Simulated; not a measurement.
Starting cell, FeCo (CsCl type):

```xyz
2
Lattice="2.8387 0.0000 0.0000 0.0000 2.8387 0.0000 0.0000 0.0000 2.8387" Properties=species:S:1:pos:R:3 pbc="T T T"
Fe     0.0000     0.0000     0.0000
Co     1.4193     1.4193     1.4193
```

Scan: atom 2 (Co, nearest neighbour Fe at 2.458 Å; its periodic images, 2.8 Å or more away, move with it) is displaced towards the nearest neighbour, direction (-0.577, -0.577, -0.577) in Cartesian axes, by s. The other atoms stay.

Computed with r2SCAN (plane waves to 500 eV, PAW, scalar-relativistic). k mesh 13×13×13 (Γ-centred), Fermi-Dirac smearing 0.05 eV. E stands for the smeared free energy. With partly filled bands, energies and forces of such displacements shift with the k mesh and the smearing. On this mesh the relaxed cell isn't quite at rest: it carries a pressure of 0.1 GPa (compression positive) at the zero of the scan. FeCo was relaxed with its symmetry unable to fall. Relaxed FeCo ends ferromagnetic. The magnetic order is the one the run started from; other orders were not tried. ΔE is measured from the undisplaced structure. The last digit holds for this mesh only.

```tsv
s (Å)	ΔE (meV/cell)
-0.490	1197.9
-0.392	709.4
-0.294	withheld
-0.196	162.7
-0.098	40.1
0.000	0.0
0.098	40.1
0.196	162.7
0.294	withheld
0.392	709.4
0.490	1197.9
```

Task: Fit an even polynomial form (powers 2, 4, 6) to the given rows and predict ΔE at s = -0.294.

Result: Least squares on the 9 given rows: ΔE = (4139)·s² + (2334)·s⁴ + (5021)·s⁶, in meV/cell with s in Å; root-mean-square residual 0.08 meV/cell. At -0.294 the fit gives 378.4 meV/cell; the calculation gives 377.7 meV/cell, so the interpolation is off by 0.7 (+0.2 %). The quadratic term alone would give 357.8 meV/cell.

(For displaced atoms, the force is minus the slope of the energy, and its curvature is a force constant, which sets phonon frequencies.)
